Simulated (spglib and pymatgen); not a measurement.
Space group Fm-3m (No. 225); a = 7.4139 Å, b = 7.4139 Å, c = 7.4139 Å, α = 90.00°, β = 90.00°, γ = 90.00°

```
atom  site  symmetry       x       y       z
----  ----  --------  ------  ------  ------
K       8c      -43m  0.2500  0.2500  0.2500
S       4a      m-3m  0.0000  0.0000  0.0000
```

All K atoms are moved by 0.15 Å along [111], the rest is kept.

What space group results, and how do the sites split?

Trigonal, point group 3m (order 6, from 48), Pearson symbol hR3. Geometry alone; nothing is said of energy. Sites in one of the equivalent settings:

Space group R3m, hexagonal axes (No. 160); a = 5.242 Å, b = 5.242 Å, c = 12.841 Å, α = 90.00°, β = 90.00°, γ = 120.00°

```csv
atom,site,symmetry,x,y,z
K,3a,3m,0.0000,0.0000,0.2383
K,3a,3m,0.0000,0.0000,0.7383
S,3a,3m,0.0000,0.0000,0.0000
```

Structure: Materials Project mp-1022, relaxed with DFT. Worked out with spglib and pymatgen to 0.01 Å.
